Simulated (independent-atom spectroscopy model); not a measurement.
Simulated: angle-resolved photoelectron peak ratio of a uniform film on a substrate, with effective attenuation lengths from TPP-2M inelastic mean free paths (nominal band gaps) corrected for elastic scattering by the single-scattering albedo, Dirac-Hartree-Slater cross sections, magic-angle geometry in the dipole approximation. Angles are from the surface normal. Film Ta (14.83 g/cm³) on SiC (3.21 g/cm³), photon energy 1486.7 eV, peaks Ta 4d5/2 (film) and C 1s (substrate).

Attenuation lengths: 1.58 nm for the film peak in the film, 1.52 nm for the substrate peak in the film and 2.32 nm in the substrate.

**Question.** The model is R = R∞·[1 − exp(−d/(L_f cos θ))]/exp(−d/(L_s cos θ)), with L_f and L_s the lengths of the film and substrate peaks in the film, and R∞ = 6.496 the ratio of the two bulk signals. How thick is the film?

| emission angle (°) | film/substrate ratio |
| --- | --- |
| 0 | 62.0 |
| 10 | 64.6 |
| 20 | 73.3 |
| 30 | 92.4 |
| 40 | 135 |
| 45 | 177 |
| 50 | 250 |

**Answer.** d = 3.6 nm. At normal emission 1 − exp(−d/L_f) = 0.897 and exp(−d/L_s) = 0.0940, which gives R ≈ 62.0.
